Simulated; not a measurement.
Given:

HfO2:
```
HfO2
1.0
    0.00000     2.52952     2.52952
    2.52952     0.00000     2.52952
    2.52952     2.52952     0.00000
Hf O
1 2
Direct
  0.00000   0.00000   0.00000
  0.75000   0.75000   0.75000
  0.25000   0.25000   0.25000
```

This is the r²SCAN-relaxed structure.

All from DFT-r²SCAN with PAW potentials, unless another level is named. Estimate the Born charges (a third of the trace).

Hf +5.51, O -2.75 e.

Give the static dielectric constant ε0 (ions relaxed, cell fixed).

35.0.

Give the electronic dielectric constant ε∞ (DFPT).

4.91.

Space group Fm-3m (fluorite). This is a known high-temperature phase of the composition, computed here at zero pressure and temperature. Symmetry was held in the r²SCAN relaxation. At this level the phase is dynamically unstable (imaginary phonons). No spin polarisation was allowed. Spin–orbit coupling is left out wherever it is not named.

Potentials: the earlier of the program's two PAW sets. The files were generated under PBE; for other functionals the program regenerates the frozen cores, and for LDA and PBEsol the local potential too.
